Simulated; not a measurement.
Q: Formation energy from PBE minus that from r²SCAN+D4 (eV/atom), each on its own relaxed cell (plane waves, PAW; no spin–orbit coupling, no Hubbard U), over 49 phases of the class «layered and molecular crystals»: what sign and size do you expect?

A: Mean 0.14 eV/atom, median 0.13 eV/atom, mean absolute 0.14 eV/atom; eight in ten lie between 0.04 and 0.28 eV/atom, and 98 % are above zero.

Some cases that may be named, with their rank among the 49 from the lowest: Te2Mo, P6_3/mmc (Mo on 2c, Te on 4f) 0.04 eV/atom (rank 6); Bi2Se3, R-3m (Bi on 6c, Se on 3a, Se on 6c) 0.05 eV/atom (rank 8); TiTe2, CdI2 type 0.14 eV/atom (rank 26); BN, P6_3/mmc (B on 2c, N on 2d) 0.14 eV/atom (rank 27); PbO, P4/nmm (Pb on 2c, O on 2a) 0.16 eV/atom (rank 32).

The phases are those computed here (of each formula those with measured values and the lowest at some level), not a balanced benchmark, and neither functional is the truth. Pairs that end in unlike spin orders or unlike minima (c/a over 6 % apart, 30 % for weakly bound crystals), magnets with 4f shells, solids of gases and phases set aside for tests are left out.

Any magnetic phases are in the orders computed and without U. Some phases, BN and PbO among them, relaxed far from the usual cell at some level.

Relaxed far from the usual cell of the phase: BN, P6_3/mmc (B on 2c, N on 2d) with PBE; PbO, P4/nmm (Pb on 2c, O on 2a) with PBE. Weakly bound layers, chains or molecules computed without a dispersion correction, so cells and soft constants are ill determined: Te2Mo, P6_3/mmc (Mo on 2c, Te on 4f) with PBE; Bi2Se3, R-3m (Bi on 6c, Se on 3a, Se on 6c) with PBE; TiTe2, CdI2 type with PBE; BN, P6_3/mmc (B on 2c, N on 2d) with PBE; PbO, P4/nmm (Pb on 2c, O on 2a) with PBE. All cells were relaxed under the symmetry of their starts (and spin orders); stability against distortions was not tested throughout. Named crystals with no word on spin ran without spin polarisation. Spin–orbit coupling is left out wherever it is not named.

Potentials: the later of the program's two PAW sets.

The program is a plane-wave DFT code.

Formation energies count from the lowest solids of the elements computed at the same level, not from gases.
